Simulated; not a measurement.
BeO (wurtzite, P6_3mc) under volume change, plane-wave PAW PBE, shape and atoms relaxed at each volume.

```csv
V (Å³/atom),E − E(relaxed) (meV/atom),P (GPa),gap on the k-mesh (eV)
6.381,43.0,23.53,8.46
6.592,18.2,14.54,8.10
6.802,4.3,6.76,7.77
7.012,0.0,0.01,7.45
7.223,3.9,-5.84,7.16
7.433,15.0,-10.93,6.87
7.643,32.3,-15.35,6.60
```

**Question.** What does a third-order Birch–Murnaghan fit give for V₀, B₀ and B′?

**Answer.** V₀ = 7.01 Å³/atom, B₀ = 209 GPa, B′ = 3.7.

**Question.** How does the gap respond to pressure near equilibrium?

**Answer.** dE_g/d ln V ≈ -10.3 eV, so dE_g/dP = −(dE_g/d ln V)/B₀ ≈ 49 meV/GPa (for the gap sampled on this mesh).

Symmetry was held in the PBE relaxation; phonons on a q-mesh show no instability.

Potentials: the later of the program's two PAW sets.
